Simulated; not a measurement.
Relaxed-ion elastic tensor of LiCl (rock salt, space group No. 225) in GPa (Voigt order), LDA (plane waves, PAW); density 2.30 g/cm³, 15.29 Å³ per atom.

```csv
,1,2,3,4,5,6
1,76.2,23.2,23.2,0.0,0.0,0.0
2,23.2,76.2,23.2,0.0,0.0,0.0
3,23.2,23.2,76.2,0.0,0.0,0.0
4,0.0,0.0,0.0,28.2,0.0,0.0
5,0.0,0.0,0.0,0.0,28.2,0.0
6,0.0,0.0,0.0,0.0,0.0,28.2
```

Question: Is the crystal mechanically stable?

Answer: Yes: the smallest eigenvalue of C is 28.2 GPa.

Question: Work out the Voigt, Reuss and Hill averages.

Answer: K_V = 40.9, K_R = 40.9, K_H = 40.9; G_V = 27.5, G_R = 27.5, G_H = 27.5 GPa.

Question: Give Young's modulus, Poisson's ratio, Pugh's ratio and the universal anisotropy index.

Answer: E = 9KG/(3K + G) = 67.4 GPa; ν = 0.22; K/G = 1.48 (brittle by the Pugh limit of 1.75); A_U = 5G_V/G_R + K_V/K_R − 6 = 0.00.

Question: Estimate the sound speeds and the Debye temperature.

Answer: v_l = √((K + 4G/3)/ρ) = 5810 m/s, v_t = √(G/ρ) = 3460 m/s, mean 3830 m/s; Θ = (h/k)(3n/4πV)^(1/3) v_m = 459 K.

Question: Give the Zener ratio and Young's modulus along [100], [110] and [111].

Answer: A = 2C44/(C11 − C12) = 1.06; 1/E = S11 − 2(S11 − S12 − S44/2)Γ with Γ = 0, 1/4, 1/3 gives 65.4, 67.9, 68.8 GPa.

Space group Fm-3m (rock salt). The cell was relaxed with LDA under the symmetry of its start.

Potentials: the earlier of the program's two PAW sets. The files were generated under PBE; for other functionals the program regenerates the frozen cores, and for LDA and PBEsol the local potential too.
